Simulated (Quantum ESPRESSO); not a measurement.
Field gradients of SrAlGeH from the PAW reconstruction of the field gradient on a scalar-relativistic PBE ground state (a modified build of Quantum ESPRESSO, JTH datasets). The input of pw.x:

```
&CONTROL
  calculation = 'scf'
  prefix = 'x'
  pseudo_dir = './pseudo'
  outdir = './out'
  tprnfor = .true.
/
&SYSTEM
  ibrav = 0
  nat = 4
  ntyp = 4
  ecutwfc = 60
  ecutrho = 240
  occupations = 'fixed'
  nbnd = 18
/
&ELECTRONS
  conv_thr = 1e-11
/
ATOMIC_SPECIES
Sr 87.620 Sr.GGA_PBE-JTH.UPF
Al 26.982 Al.GGA_PBE-JTH.UPF
Ge 72.630 Ge.GGA_PBE-JTH.UPF
H 1.008 H.GGA_PBE-JTH.UPF
CELL_PARAMETERS angstrom
    4.265790213384     0.000000000000     0.000000000000
   -2.132895106692     3.694282692006     0.000000000000
    0.000000000000     0.000000000000     4.967270000000
ATOMIC_POSITIONS crystal
Sr     0.333333000000     0.666667000000     0.004600000000
Al    -0.000000333333     0.000000333333     0.458050000000
Ge     0.666666333333     0.333333666667     0.561300000000
H     -0.000000333333     0.000000333333     0.105250000000
K_POINTS automatic
6 6 5 0 0 0
```
The geometry is a computed Materials Project entry, not a measured one. It is SrAlGeH in P3m1; whether this form has been observed was not checked. Stability against distortions was not tested.

Vzz is the sum of three terms, each taken along its main axis: the smooth valence density, the ions (nucleus and frozen core) with the augmentation charges of all other spheres, and the all-electron minus smooth density in the atom's own sphere. The split hangs on the datasets.  Cores are frozen. Against all-electron runs on small test molecules, this scheme's |Vzz| missed by −7 % on Al, −3 to +1 % on H. Sr, Ge had no test against all-electron runs.

```
site         smooth valence density  ions and other spheres  own sphere  Vzz (a.u.)
-----------  ----------------------  ----------------------  ----------  ----------
Sr (atom 1)                   0.011                  -0.007         [?]         [?]
Al (atom 2)                   0.024                  -0.014         [?]         [?]
Ge (atom 3)                   0.009                  -0.012         [?]         [?]
H (atom 4)                    0.065                  -0.024         [?]         [?]
```

Question: Some entries are withheld; supply them.

Answer: 
- Sr (atom 1), own sphere: 0.253
- Sr (atom 1), Vzz (a.u.): 0.257
- Al (atom 2), own sphere: 0.139
- Al (atom 2), Vzz (a.u.): 0.149
- Ge (atom 3), own sphere: -0.252
- Ge (atom 3), Vzz (a.u.): -0.255
- H (atom 4), own sphere: 0.000
- H (atom 4), Vzz (a.u.): 0.041
